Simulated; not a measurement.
Ni:
```
CELL_PARAMETERS angstrom
      0.00000     1.72856     1.72856
      1.72856     0.00000     1.72856
      1.72856     1.72856     0.00000
ATOMIC_POSITIONS crystal
  Ni 0.00000 0.00000 0.00000
```

Relaxed with PBEsol. Special points in fractions of this cell's reciprocal vectors: Γ (0.000, 0.000, 0.000); X (0.500, 0.000, 0.500); U (0.625, 0.250, 0.625); K (0.375, 0.375, 0.750); W (0.500, 0.250, 0.750).

### Question
List the band energies nearest the Fermi level at these points for non-magnetic Ni with PBEsol in a plane-wave PAW code.

### Answer
In eV from the Fermi level; about four levels below and three above (degenerate sets whole), none deeper than 8.9 eV; … stands for higher levels left out; points with the same levels are listed once.

```json
[
 {"k": "Γ", "below": "-2.02 -2.02 -2.02 -0.80 -0.80", "above": "…"},
 {"k": "X", "below": "-4.67 -4.03 -0.01", "above": "0.19 0.19 …"},
 {"k": "U", "below": "-3.56 -1.77 -0.63 -0.09", "above": "…"},
 {"k": "W", "below": "-3.69 -2.81 -2.81 -0.89", "above": "0.19 …"}
]
```

Space group Fm-3m (fcc (Cu type)). The cell was relaxed with PBEsol under the symmetry of its start. The bands are those of the non-magnetic state; real nickel is ferromagnetic, which splits them by spin.

Potentials: the earlier of the program's two PAW sets. The files were generated under PBE; for other functionals the program regenerates the frozen cores, and for LDA and PBEsol the local potential too.
